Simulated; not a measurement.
# A plane-wave run on ScPd$_{3}$

input.yaml

```yaml
crystal:
  lattice:
    - [3.998316, 0.0, 0.0]
    - [0.0, 3.998316, 0.0]
    - [0.0, 0.0, 3.998316]
  atoms:
    - { symbol: Pd, position: [0.0, 0.5, 0.5] }
    - { symbol: Pd, position: [0.5, 0.0, 0.5] }
    - { symbol: Pd, position: [0.5, 0.5, 0.0] }
    - { symbol: Sc, position: [0.0, 0.0, 0.0] }
  symmetry: { tolerance: 0.0003 }
kpoints:
  mp_grid: { grid: [9, 9, 9], shift: [0, 0, 0] }
  band_path:
    path:
      - [0.0, 0.0, 0.0]
      - [0.0, 0.5, 0.0]
      - [0.5, 0.5, 0.0]
      - [0.0, 0.0, 0.0]
      - [0.5, 0.5, 0.5]
      - [0.0, 0.5, 0.0]
      - [0.5, 0.5, 0.5]
      - [0.5, 0.5, 0.0]
    npoints: 8
magnetization:
  spin_polarized: false
scf:
  occupations: { method: fermi_dirac, width: 0.0907 }
  lower_state_search: "off"
  max_iter: 200
hamiltonian:
  pseudopotentials: { kind: paw }
  xc: r2scan
basis:
  ecutwfc: 500
  fft_grid_basis: typed
output:
  forces: true
  stress: true
  eigenvalues: true
  bader: true
  populations: true
  elf: true
  write_potential: true
  volumetric_format: npy
  dos:
    e_range: [-12, 8]
    de: 0.05
    projected: { site_lists: { Pd: [Pd], Sc: [Sc] } }
checkpoint:
  read: saved_state
```

The saved state is an earlier solution for the same cell, perhaps on another mesh. 

Output (shortened):

```
Pseudopotentials: kind: paw
Pseudopotential: Pd, paw, valence charge 18, recommended cutoff 500 eV (meta_gga), Pd.paw
Pseudopotential: Sc, paw, valence charge 11, recommended cutoff 500 eV (meta_gga), Sc.paw
Functional definition: r2SCAN
  exchange = r2scan_x(k0 = k0, k1 = k1, a1 = a1)
  correlation = r2scan_c
Crystal: 4 atoms, lattice volume = 63.919 Å³
Basis set: ecut = 500 eV, 1647 PW (Γ), exchange–correlation on 120×120×120 points (64 copies of the dense FFT grid, shifted against one another)
Bands: 39, of which v1, the nominal top of the filled ones, is band 33 counted from 1 (32 counted from 0)
Symmetry: 48 space group operations
Space group: Pm-3m (ITA 221), of the structure as read, at distance tolerance 1.2e-3 Å
k-points: 35 of 729
Initial density: read from a saved state, or passed on in memory by an earlier SCF of this step, an earlier step, the calling program or the single point that the run made first
Functional: x = r2scan, c = r2scan; τ floored in thin density (d = 2e-4 eV/Å³)
SCF iter   1: F=-23101.3403 eV  Δρ=4.01e-3  dr2=7.88e-3  dr2_τ=9.25e-3
SCF iter   2: F=-23101.3461 eV  Δρ=1.54e-3  dr2=5.25e-4  dr2_τ=2.97e-4
SCF iter   3: F=-23101.3463 eV  Δρ=8.89e-4  dr2=1.43e-4  dr2_τ=1.74e-5
SCF iter   4: F=-23101.3463 eV  Δρ=2.31e-4  dr2=2.01e-5  dr2_τ=1.27e-6
SCF iter   5: F=-23101.3464 eV  Δρ=4.54e-5  dr2=2.07e-6  dr2_τ=6.26e-8
SCF iter   6: F=-23101.3464 eV  Δρ=1.36e-5  dr2=1.29e-7  dr2_τ=1.22e-8
SCF iter   7: F=-23101.3464 eV  Δρ=4.74e-6  dr2=2.00e-8  dr2_τ=8.62e-10
Free energy (F): -23101.3464 eV
Harris-Foulkes:  -23101.3464 eV  (|F-HF|=4.83e-9)
Internal energy: -23101.2821 eV  (E = F + TS)
E sigma→0 (E₀):  -23101.3142 eV
Entropy (-TS):   -0.0643 eV (-16.069 meV/atom)
Fermi energy:    17.2941 eV
--- Stress (GPa, compression-positive) ---
       -2.8058       0.0000       0.0000
        0.0000      -2.8058       0.0000
        0.0000       0.0000      -2.8058
  P = ⅓ Tr σ = -2.8058 GPa (-28.058 kbar)
```

Origin: a known structure type with other elements, at an estimated volume, so it need not be a known compound.

Cost: the run behind this (4 atoms in its input) took 17 s (wall time) on one thread (processor not recorded). The program was a development build.
